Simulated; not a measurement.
A starting guess for TiB$_{2}$:

```
CELL_PARAMETERS angstrom
      0.00000     3.57496     3.69751
      2.07568     0.00000     3.69751
      2.07568     3.57496     0.00000
ATOMIC_POSITIONS crystal
  B  0.66350 0.33650 0.66350
  B  0.33650 0.66350 0.33650
  B  0.58650 0.91350 0.58650
  B  0.91350 0.58650 0.91350
  Ti 0.00000 0.00000 0.00000
  Ti 0.25000 0.25000 0.25000
```

Question: What pressure and largest force component does PBE in a plane-wave PAW code find here?

Answer: 17.0 GPa and 0.60 eV/Å.

Question: Cell and atoms are relaxed under the start's symmetry. What changes?

Answer: The volume grows by 5.5 % and the energy changes by -478 meV/atom; space group Fddd. Structure at the end of this first relaxation, on a coarse k-mesh:
```
CELL_PARAMETERS angstrom
      0.00000     3.10111     4.04014
      2.30941     0.00000     4.04014
      2.30941     3.10111     0.00000
ATOMIC_POSITIONS crystal
  B  0.63100 0.36900 0.63100
  B  0.36900 0.63100 0.36900
  B  0.61900 0.88100 0.61900
  B  0.88100 0.61900 0.88100
  Ti 0.00000 0.00000 0.00000
  Ti 0.25000 0.25000 0.25000
```

The cell is a constructed one: a structure type filled with these elements; neither database checked (COD, Materials Project) lists it. It is not the phase usual at ambient conditions (space group No. 191). Symmetry was held in the PBE relaxation; whether a distortion lowers the energy is not shown. The run is not spin-polarised.

Potentials: the later of the program's two PAW sets.
